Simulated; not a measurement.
## SnO2 with Nb replacing Sn, one structure, two calculations

Cell: a supercell of SnO2 (rutile type, P4_2/mnm) built from a refined structure from the COD, with the ions relaxed around the defect (PBE).

Space group Fmmm (No. 69); a = 6.3730, b = 13.4011, c = 13.4011 Å.

| site | Wyckoff | site symmetry | x | y | z |
| --- | --- | --- | --- | --- | --- |
| Nb | 4a | mmm | 0.0000 | 0.0000 | 0.0000 |
| Sn2 | 4b | mmm | 0.5000 | 0.0000 | 0.0000 |
| Sn3 | 8c | 2/m.. | 0.0000 | 0.7500 | 0.7500 |
| Sn5 | 8d | .2/m. | 0.7500 | 0.0000 | 0.7500 |
| Sn7 | 8e | ..2/m | 0.7500 | 0.2500 | 0.0000 |
| O9 | 8i | mm2 | 0.0000 | 0.0000 | 0.8504 |
| O10 | 8i | mm2 | 0.5000 | 0.0000 | 0.8466 |
| O11 | 16m | m.. | 0.0000 | 0.7519 | 0.5975 |
| O13 | 16k | .2. | 0.7500 | 0.8478 | 0.7500 |
| O15 | 16o | ..m | 0.7561 | 0.0961 | 0.0000 |

One atom of each set is listed; the run and its k-mesh use a cell of 24 atoms with edges of 7.42, 7.42, 7.42 Å.

First run. All values are calculated (DFT, PBE, plane waves and PAW, scalar-relativistic, collinear spin, 420 eV cutoff, Γ-centred 4×4×4 k-points, Fermi–Dirac smearing 0.01 eV), not measured. Start moments as typed (μB): 1 on each Nb, none on the rest.

| site | V_zz (10²¹ V/m²) | η | m (μB) |
| --- | --- | --- | --- |
| Nb | -8.01 | 0.64 | 0.30 |
| Sn2 | 5.49 | 0.14 | 0.03 |
| Sn3 | 5.82 | 0.24 | 0.00 |
| Sn5 | 7.57 | 0.11 | 0.00 |
| Sn7 | -5.25 | 0.93 | 0.01 |
| O9 | -6.84 | 0.47 | 0.00 |
| O10 | -10.61 | 0.09 | 0.02 |
| O11 | -10.65 | 0.14 | 0.00 |
| O13 | -10.56 | 0.19 | 0.00 |
| O15 | -6.30 | 0.93 | 0.00 |

Second run. The same atoms and settings, except that the functional is r2SCAN and the cutoff is 500 eV.

**Question.** Given the first result, estimate the second.

**Answer.** 

```tsv
site	V_zz	η	change of V_zz	m (μB)
Nb	-8.93	0.98	-0.92	0.37
Sn2	5.55	0.40	+0.06	0.02
Sn3	5.81	0.19	-0.01	0.00
Sn5	7.34	0.12	-0.23	0.00
Sn7	5.24	0.83	–	0.01
O9	-6.88	0.50	-0.04	-0.01
O10	-10.37	0.06	+0.24	0.01
O11	-10.40	0.13	+0.25	0.00
O13	-10.35	0.17	+0.21	0.00
O15	-6.25	0.90	+0.05	0.00
```

The largest change of V_zz along a kept axis is on Nb, from -8.01 to -8.93. In per cent, |V_zz| changes by +11 on Nb, -3 to +1 on Sn, -2 to 0 on O (all sites that start above 2, bar those whose gradient vanishes or changes sign or whose main axis turns by over 40°). Where |V_zz| stays above 0.1 and the axes keep their order, η moves most on Nb, from 0.64 to 0.98. On Sn7 the largest principal value lies along another axis in the second run, so the two V_zz can't be compared directly. Isomer shifts (Sn against SnO₂, from the density at the nucleus and a line fitted to measured compounds for each functional; the lines scatter by about 0.1 mm/s, so smaller changes between functionals mean little): Sn2 0.39 → 0.32 mm/s; Sn3 0.07 → 0.05 mm/s; Sn5 0.08 → 0.05 mm/s; Sn7 0.11 → 0.09 mm/s.

The defect repeats with the cell of 24 atoms, so it feels its images: sites between two images don't show the values beside a lone defect, and zeros or small values of η there can come from the images' arrangement. O and Sn carry a gradient in the pure host already, so the values there aren't the defect's effect alone. The relaxation keeps the site symmetry mmm of the start, so the impurity can't leave its site; a distortion that would localise the partly filled state isn't explored. The defect cell has no gap above 0.1 eV on its mesh, so the values can hang on the smearing and the k-mesh. Without spin–orbit coupling (the program notes it for Nb and Sn) the gradients can shift by some per cent, and by up to a factor of two, as the program warns. The run lost most of its start moments on Nb; a state with other moments may lie lower.
For the first run: The cell keeps the host's lattice, where the PBE pressure is 12 GPa.
For the second run: The program didn't check the stability of this electronic state in full, so a lower one may lie near. With these PAW files V_zz is typically within 2 to 3 % of all-electron values, but misses above 10 % occur on Sn.

Of two timed runs behind this (inputs of 24 atoms), the shorter took 3.1 min of wall time and the longer 3.4 min, on 4 threads of Arm Neoverse N1. Launch command: `dft run input.yaml --threads 4 --pin off --max-ram 8192MiB --backend cpu --events-out ev --progress --plain --runs-dir out`. The machines were shared, and the program was a development build.
